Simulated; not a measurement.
GaAgSe2 (chalcopyrite)

```
CELL_PARAMETERS angstrom
     -3.02290     3.02290     5.63288
      3.02290    -3.02290     5.63288
      3.02290     3.02290    -5.63288
ATOMIC_POSITIONS crystal
  Ag 0.75000 0.25000 0.50000
  Ag 0.00000 0.00000 0.00000
  Ga 0.25000 0.75000 0.50000
  Ga 0.50000 0.50000 0.00000
  Se 0.15361 0.12500 0.52861
  Se 0.59639 0.62500 0.47139
  Se 0.37500 0.84639 0.97139
  Se 0.87500 0.40361 0.02861
```

E(V) scan at fixed shape, V₀ the volume above. The atoms relax within the cell's symmetry.

Calculation: PBE (plane waves to 420 eV, PAW, scalar-relativistic). k mesh 8×8×8 (Γ-centred), Fermi-Dirac smearing 0.05 eV. E stands for the smeared free energy. With the shape held, the modulus is that of even scaling; a crystal free to change shape is softer. GaAgSe2 was relaxed with its symmetry unable to fall. Relaxed GaAgSe2 has the space group of a phase filed in the COD or a table of measured cells, and wasn't matched to it further. ΔE is measured from the relaxed starting cell.

```tsv
V (Å³/atom)	ΔE (meV/atom)
24.192	16.4
24.501	10.2
24.810	5.6
25.119	2.4
25.428	0.6
25.736	0.0
26.045	0.6
26.354	2.2
26.663	4.9
26.972	8.5
27.281	13.0
```

Q: What is the fitted pressure derivative B₀′?

A: 5.0.

Q: What bulk modulus at fixed cell shape B₀ follows from a third-order Birch-Murnaghan fit?

A: 50.4 GPa.

(A scan under strain: stresses follow from slopes of the energy per volume, elastic moduli from its curvatures.)
